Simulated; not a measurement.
The relaxed structure here is a generated cell of CrI3: the first start was made by placing the elements on the sites of a structure type, and the end was not matched to a known phase here, so it may be hypothetical. Known forms of CrI3 include space group No. 148.

A relaxed structure of CrI₃. Calculation: PBEsol (plane waves to 420 eV, PAW, scalar-relativistic).

```xyz
4
Lattice="5.4178 0.0000 0.0000 -2.7089 4.6919 0.0000 0.0000 0.0000 5.3434" Properties=species:S:1:pos:R:3 pbc="T T T"
I      0.0000     0.0000     2.6717
I      0.0000     3.1280     0.0000
I      2.7089     1.5640     0.0000
Cr     0.0000     0.0000     0.0000
```

Task: Find the space group and the Wyckoff positions (tolerance 0.01 Å).

Result: Space group P6/mmm (No. 191); a = b = 5.418 Å, c = 5.343 Å, α = β = 90.00°, γ = 120.00°

```json
[
 {"atom": "I", "site": "1b", "symmetry": "6/mmm", "x": "0.0000", "y": "0.0000", "z": "0.5000"},
 {"atom": "I", "site": "2c", "symmetry": "-6m2", "x": "0.3333", "y": "0.6667", "z": "0.0000"},
 {"atom": "Cr", "site": "1a", "symmetry": "6/mmm", "x": "0.0000", "y": "0.0000", "z": "0.0000"}
]
```

This is the AFLOW prototype A3B_hP4_191_bc_a (as in Li3N).

Task: Give the shortest distances between elements (the closest pairs, up to four, under 3.6 Å).

Result: Cr–I 2.67 Å; I–I 3.13 Å.

```yaml
volume_per_atom: 33.96 Å³
band_gap: no gap (metallic)
Density of states at the Fermi level: about 0.44 states/eV/atom (0.05 eV Fermi–Dirac broadening, 10×10×9 k-mesh)
magnetic_moment: net 0.86 μB/atom, ferromagnetic
```

Spin state reached: ferromagnetic (net 0.86 μB/atom), from parallel starting moments; other spin orders were not run from this start.

The run could not lower the symmetry of its start; a shaken copy of this end point relaxes with PBEsol to Pmc2₁ (No. 26), 0.28 eV/atom lower.
